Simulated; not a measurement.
Ga₂NiO₄:
```
CELL_PARAMETERS angstrom
     -2.89100     2.95271     4.12430
      2.89100    -2.95271     4.12430
      2.89100     2.95271    -4.12430
ATOMIC_POSITIONS crystal
  Ga 0.61749 0.86749 0.75000
  Ga 0.38251 0.13251 0.25000
  Ga 0.00000 0.50000 0.50000
  Ga 0.50000 0.50000 0.00000
  Ni 0.00000 0.50000 0.00000
  Ni 0.00000 0.00000 0.50000
  O  0.76998 0.26285 0.50713
  O  0.23002 0.73715 0.49287
  O  0.25572 0.26285 0.99287
  O  0.74428 0.73715 0.00713
  O  0.24904 0.73420 0.98516
  O  0.75096 0.26580 0.01484
  O  0.24904 0.26388 0.51484
  O  0.75096 0.73612 0.48516
```
The run started spin-polarised and ended ferromagnetic.

Relaxed with r²SCAN. Special points in fractions of this cell's reciprocal vectors: Γ (0.000, 0.000, 0.000); X (0.500, 0.500, -0.500); F2 (0.373, 0.627, -0.373); Σ0 (-0.373, 0.373, 0.373); Y0 (0.378, -0.378, 0.378); U0 (0.622, 0.378, -0.378); R (0.000, 0.500, 0.000); W (0.250, 0.250, 0.250); S (0.500, 0.000, 0.000); T (0.000, 0.000, 0.500).

List the band energies nearest the valence-band maximum at these points for r²SCAN in a plane-wave PAW code.

In eV from the valence-band maximum; about four levels below and three above (degenerate sets whole), none deeper than 8.9 eV; points with the same levels are listed once.

```tsv
k	below	above
Γ ↑	-0.17 -0.15 -0.04 0.00	1.54 4.29 4.44
X ↑	-1.12 -1.00 -0.21 -0.04	4.80 5.50 6.69
F2 ↑	-1.06 -1.02 -0.32 -0.24	5.12 5.56 5.68
Y0 ↑	-1.05 -0.84 -0.50 -0.07	4.95 5.18 6.46
R ↑	-0.65 -0.43 -0.43 -0.39	4.40 4.41 6.40
W ↑	-0.85 -0.85 -0.47 -0.47	5.32 5.32 6.14 6.14
S ↑	-0.85 -0.45 -0.32 -0.10	4.03 4.32 6.47
T ↑	-1.14 -1.14 -0.19 -0.19	5.05 5.05 6.74 6.74
Γ ↓	-0.67 -0.59 -0.57 -0.21	1.63 3.40 3.43
X ↓	-0.59 -0.50 -0.29 -0.20	2.43 2.77 3.42
F2 ↓	-0.69 -0.48 -0.34 -0.29	2.65 2.87 3.35
Y0 ↓	-0.58 -0.56 -0.35 -0.20	2.65 2.89 3.38
R ↓	-0.59 -0.58 -0.47 -0.44	3.17 3.21 3.34
W ↓	-0.63 -0.63 -0.31 -0.31	2.86 2.86 3.26 3.26
S ↓	-0.73 -0.56 -0.56 -0.19	3.20 3.20 3.24
T ↓	-0.51 -0.51 -0.32 -0.32	2.61 2.61 3.45 3.45
```

Space group Imma. The workflow started from a Materials Project entry (that database holds measured and hypothetical structures alike); the Crystallography Open Database copy checked does not list it. With Ga and Ni taken as one species the cell has the higher symmetry Fd-3m, so it may be an ordered model of a mixed-site phase. Whether it is the stable phase at ambient conditions was not checked. The cell was relaxed with r²SCAN under the symmetry of its start; whether a distortion lowers the energy is not shown. Spin order of the final state: ferromagnetic, chosen from 2 collinear starts compared on coarse meshes (ties went to the first, and starts can fall back to one state), not a proven ground state. Other orbital occupations within this spin state were not tried. No Hubbard U is applied. Scalar-relativistic: spin–orbit coupling is off unless named, which matters more the heavier the elements.

Potentials: the later of the program's two PAW sets.
